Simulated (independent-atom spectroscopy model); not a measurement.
X-ray reflectivity of Ta / Al / GaAs

Simulated: specular X-ray reflectivity by Parratt recursion with Névot-Croce roughness and Henke factors; no beam divergence or background; θ is the grazing angle of incidence, not 2θ. Photon energy 6930.3 eV; layers from the top.

```
layer  density (g/cm³)  thickness (nm)  roughness of its top (nm)
   Ta            15.76              34                       0.12
   Al             2.44            7.32                        0.7
 GaAs             5.32       substrate                       0.23
```

```csv
θ (°),log₁₀ R
0.08,-0.01
0.11,-0.02
0.14,-0.02
0.17,-0.03
0.2,-0.03
0.23,-0.04
0.26,-0.04
0.29,-0.05
0.32,-0.06
0.35,-0.07
0.38,-0.07
0.41,-0.09
0.44,-0.10
0.47,-0.12
0.5,-0.14
0.53,-0.18
0.56,-0.26
0.59,-0.44
0.62,-0.63
0.65,-0.89
0.68,-0.95
0.71,-1.11
0.74,-1.37
0.77,-1.29
0.8,-1.36
0.83,-1.68
0.86,-1.72
0.89,-1.55
0.92,-1.69
0.95,-2.13
0.98,-1.97
1.01,-1.76
1.04,-1.95
1.07,-2.45
1.1,-2.23
1.13,-1.99
1.16,-2.14
1.19,-2.60
1.22,-2.51
1.25,-2.27
1.28,-2.33
1.31,-2.61
1.34,-2.75
1.37,-2.60
1.4,-2.54
1.43,-2.62
1.46,-2.81
1.49,-2.94
1.52,-2.81
1.55,-2.69
```

The reflectivity stays below one half from 0.59° on. Away from its ends the grid shows 7 minima deeper than 0.02 in log₁₀ R, and log₁₀ R is -2.7 at 1.55°.
